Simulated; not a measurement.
A run. Input:

Input:
```yaml
crystal:
  lattice:
    - [0.0, 2.9244636135, 2.9244636135]
    - [2.9244636135, 0.0, 2.9244636135]
    - [2.9244636135, 2.9244636135, 0.0]
  atoms:
    - { symbol: Li, position: [0.25, 0.25, 0.25] }
    - { symbol: Li, position: [0.75, 0.75, 0.75] }
    - { symbol: Se, position: [0.0, 0.0, 0.0] }
kpoints:
  mp_grid: { grid: [8, 8, 8] }
  band_path:
    path:
      - [[0.0, 0.0, 0.0], [0.5, 0.0, 0.5], [0.625, 0.25, 0.625]]  # Γ-X-U
      - [[0.375, 0.375, 0.75], [0.0, 0.0, 0.0], [0.5, 0.5, 0.5], [0.5, 0.25, 0.75], [0.5, 0.0, 0.5]]  # K-Γ-L-W-X
      - [VBM, CBM]
    npoints: 18
basis: { xc_grid: 2 }
hamiltonian:
  xc: lda
  pseudopotentials: { kind: paw }
scf:
  n_extra_bands: 8
  convergence: { dr2_threshold: 0.0000000001 }
  occupations: { method: fixed }
checkpoint: { write: static.run }
output:
  forces: true
  stress: true
  eigenvalues: true
  cutoff_correction: 700 eV
  dos:
    e_range: [-15.0, 12.0]
    de: 0.05
    nscf_kmesh: { grid: [12, 12, 12] }
    projected: { site_lists: { cell: [Li, Se] } }
```

Output (shortened):

```
Pseudopotential: Li, paw, valence charge 3
Pseudopotential: Se, paw, valence charge 16
Functional definition: SPW92
Crystal: 3 atoms, lattice volume = 50.023 Å³
Basis set: ecut = 420 eV, 941 PW (Γ), exchange–correlation on 60×60×60 points (8 copies of the dense FFT grid, shifted against one another)
Bands: 19, of which v1, the nominal top of the filled ones, is band 11 counted from 1 (10 counted from 0)
Symmetry: 48 space group operations
Space group: Fm-3m (ITA 225), of the structure as read, at distance tolerance 3.7e-5 Å
k-points: 29 of 512
SCF iter   1: F=—  HF=-5790.475876 eV  |F-HF|=—  |Δ(HF+E_count)|=         —  Δρ=5.59e-3  dr2=5.29e-3  ethr=1.77e-3  ⟨swp⟩=4.0  Hψ=2248  notcnv=0  defer=136
preconditioner: auto → none
SCF iter   2: F=—  HF=-5790.466635 eV  |F-HF|=—  |Δ(HF+E_count)|=   9.24e-3  Δρ=2.30e-3  dr2=9.92e-4  ethr=2.41e-5  ⟨swp⟩=2.0  Hψ=1021  notcnv=0  defer=168
SCF iter   3: F=—  HF=-5790.465174 eV  |F-HF|=—  |Δ(HF+E_count)|=   1.46e-3  Δρ=5.04e-4  dr2=1.33e-4  ethr=4.51e-6  ⟨swp⟩=2.0  Hψ=848  notcnv=0  defer=168
SCF iter   4: F=—  HF=-5790.465099 eV  |F-HF|=—  |Δ(HF+E_count)|=   7.54e-5  Δρ=1.25e-4  dr2=5.28e-6  ethr=6.05e-7  ⟨swp⟩=2.0  Hψ=847  notcnv=0  defer=162
SCF iter   5: F=—  HF=-5790.465096 eV  |F-HF|=—  |Δ(HF+E_count)|=   2.76e-6  Δρ=1.12e-5  dr2=6.49e-8  ethr=2.40e-8  ⟨swp⟩=2.0  Hψ=784  notcnv=0  defer=86
SCF iter   6: F=—  HF=-5790.465097 eV  |F-HF|=—  |Δ(HF+E_count)|=   1.24e-6  Δρ=2.44e-6  dr2=2.04e-9  ethr=2.95e-10  ⟨swp⟩=2.0  Hψ=784  notcnv=0  defer=86
SCF iter   7: F=—  HF=-5790.465097 eV  |F-HF|=—  |Δ(HF+E_count)|=   8.73e-9  Δρ=3.54e-7  dr2=2.95e-11  ethr=1.00e-12  ⟨swp⟩=7.8  Hψ=2842  notcnv=0
SCF iter   8: F=-5790.465097 eV  HF=-5790.465097 eV  |F-HF|=1.82e-12  |Δ(HF+E_count)|=  7.82e-11  Δρ=3.04e-8  dr2=1.95e-13  ethr=1.00e-12  ⟨swp⟩=3.7  Hψ=1383  notcnv=0
SCF 1 converged in 8 iterations: F = -5790.465097 eV  dr2 = 1.95e-13
NSCF: frozen V_eff on 16 k-points
NSCF: frozen V_eff on 16 k-points
NSCF: frozen V_eff on 16 k-points
NSCF: frozen V_eff on 5 k-points
NSCF: frozen V_eff on 5 k-points
NSCF: frozen V_eff on 11 k-points
NSCF: frozen V_eff on 9 k-points
NSCF: frozen V_eff on 5 k-points
NSCF: frozen V_eff on 9 k-points
NSCF: frozen V_eff on 4 k-points
NSCF: frozen V_eff on 6 k-points
NSCF: frozen V_eff on 4 k-points
NSCF: frozen V_eff on 6 k-points
NSCF: frozen V_eff on 4 k-points
NSCF: frozen V_eff on 129 k-points
NSCF: frozen V_eff on 72 k-points
SCF converged after 8 iterations
Free energy (F): -5790.465097 eV
Harris-Foulkes:  -5790.465097 eV  (|F-HF|=1.82e-12)
Internal energy: -5790.465097 eV  (E = F + TS)
E sigma→0 (E₀):  -5790.465097 eV
Estimated correction to a cutoff of 700 eV: -0.001466 eV
Fermi energy:    3.835042 eV
--- Per-component energies (eV) ---
  E_band       = -580.226172
  E_kinetic    = 166.242038
  E_local      = -2951.740581  (includes V_loc(G=0)·N_el)
  E_nonlocal   = -656.039565
  E_hartree    = 1399.144707
  E_xc         = -126.776796
  E_vxc        = -128.734190  (∫ρ·V_xc dr)
  E_paw        = -1863.430353  (= ΣΔE_a)
  E_vpaw       = 191.757213  (= ΣTr[D̂ρ^β])
  E_aug_tail   = -0.000493  (compensation charges beyond the density's cutoff)
  E_ewald      = -1760.081415
  E_core_change = 2.217362  (= ΣΔE_core)
  E_smearing   =  0.000000  (= −TS)
  E_closure    = 0.000000  (closes the sum)
  Σ components = -5790.465097   (vs F -5790.465097, Δ=0.00e0)
  [band-id]    e_kinetic+e_local+e_nonlocal+2·e_hartree+e_vxc+e_vpaw+e_augmentation_tail = -580.226165   (vs E_band -580.226172, Δ=7.28e-6)
--- Forces (eV/Å), atoms counted from 1 ---
  atom   1  Li     0.00000000     0.00000000     0.00000000
  atom   2  Li     0.00000000     0.00000000     0.00000000
  atom   3  Se     0.00000000     0.00000000     0.00000000
  max |Σ_I F_I| component: 1.39e-17 eV/Å
--- Stress (GPa, compression-positive) ---
        0.008928       0.000000       0.000000
        0.000000       0.008928       0.000000
        0.000000       0.000000       0.008928
  P = ⅓ Tr σ = 0.0089 GPa (0.089 kbar)
--- Band table (eV; the first three rows and the last of 29) ---
  k-point 0: bands = ["-42.0060", "-42.0060", "-42.0060", "-42.0008", "-42.0008", "-39.7493", "-39.7120", "-7.8334", "3.8350", "3.8350", "3.8350", "7.3669", "9.3474", "9.3474", "9.3474", "14.6779", "14.6779", "14.8513", "14.8513"]
  k-point 1: bands = ["-42.0061", "-42.0060", "-42.0060", "-42.0008", "-42.0008", "-39.7478", "-39.7132", "-7.7790", "3.1075", "3.7275", "3.7275", "7.8643", "9.5974", "9.5974", "9.7983", "13.3243", "13.3243", "15.0041", "16.8231"]
  k-point 2: bands = ["-42.0063", "-42.0060", "-42.0060", "-42.0008", "-42.0008", "-39.7434", "-39.7168", "-7.6398", "1.8887", "3.5003", "3.5003", "8.4970", "9.9302", "9.9302", "10.8504", "12.9657", "12.9657", "15.5221", "19.1031"]
  k-point 28: bands = ["-42.0064", "-42.0064", "-42.0058", "-42.0009", "-42.0008", "-39.7291", "-39.7291", "-7.2873", "1.7434", "1.7434", "1.8191", "8.9707", "10.2541", "12.0918", "12.0918", "15.3017", "15.3017", "16.1474", "18.1509"]
```

Cost: roughly 14 core-seconds on shared cores.

The cell was relaxed with LDA under the symmetry of its start. Scalar-relativistic: spin–orbit coupling is off unless named, which matters more the heavier the elements.

Potentials: the later of the program's two PAW sets.

The program is a plane-wave DFT code.
